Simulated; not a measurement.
An ordered 4-atom cell of BeSnP₂ on the zincblende lattice (R3m), relaxed with r2SCAN: 5 runs in a PAW code, each a construction of maximally localised Wannier functions. Space group R3m (No. 160), trigonal; conventional cell a = 3.838 Å, c = 18.903 Å, 20.09 Å³ an atom. Be has 4 P at 2.24–2.25 Å; Sn has 4 P at 2.46–2.51 Å; P has 3 Be at 2.25 Å and 1 Sn at 2.46 Å; P has 1 Be at 2.24 Å and 3 Sn at 2.51 Å. The structure was generated, not taken from experiment, and needn't be the ground state; spin polarisation is off.

```
CELL_PARAMETERS angstrom
1.91885 1.10785 6.30084
-1.91885 1.10785 6.30084
0.00000 -2.21570 6.30084
ATOMIC_POSITIONS crystal
Be 0.00690 0.00690 0.00690
Sn 0.49238 0.49238 0.49238
P 0.36227 0.36227 0.36227
P 0.88845 0.88845 0.88845
```

Windows count from the top of the filled bands; a dash means that no such window was set (without an outer window there is no disentanglement).

```
functional  SCF mesh  trial orbitals  functions   mesh  window (eV)  frozen (eV)  Ω total (Å²)  Ω invariant (Å²)  largest spread (Å²)  least projectability  interpolation miss of the model's filled bands (eV, to the nearest computed level)
       PBE     6×6×6        P s, P p          8  6×6×6            –            –         16.18             14.87                 2.37                  0.61                                                                               0.081
       PBE     6×6×6        P s, P p          8  8×8×8            –            –         16.81             15.58                 2.42                  0.60                                                                               0.040
    r2SCAN     6×6×6        P s, P p          8  6×6×6            –            –         15.71             14.42                 2.28                  0.62                                                                               0.071
     HSE06     6×6×6        P s, P p          8  6×6×6            –            –         15.31             14.07                 2.22                  0.63                                                                                   –
```

Q: Estimate from these rows what the further settings give.
```tsv
functional	SCF mesh	trial orbitals	functions	mesh	window (eV)	frozen (eV)
PBE	6×6×6	P s, P p	8	4×4×4	–	–
```

A:
```tsv
functional	SCF mesh	trial orbitals	functions	mesh	window (eV)	frozen (eV)	Ω total (Å²)	Ω invariant (Å²)	largest spread (Å²)	least projectability	interpolation miss of the model's filled bands (eV, to the nearest computed level)
PBE	6×6×6	P s, P p	8	4×4×4	–	–	14.73	13.32	2.21	0.61	0.231
```

A dash in the last column means that the miss wasn't evaluated.

For P s, P p with PBE the spread goes 14.73 Å² (4×4×4), 16.18 Å² (6×6×6), 16.81 Å² (8×8×8): finite differences on a coarse mesh understate it.

Spin-orbit coupling is left out.

Cost: 5 timed runs behind this (inputs of 4 atoms) took 4 s to 8.2 min of wall time each (median 6.7 s), on 4 threads of Arm Neoverse V1. Launch command: `dft run input.yaml --threads 4 --pin off --max-ram 3686MiB --backend cpu --events-out ev --progress --plain --runs-dir out`. The hosts were shared, so the times are rough. The program was a development build.
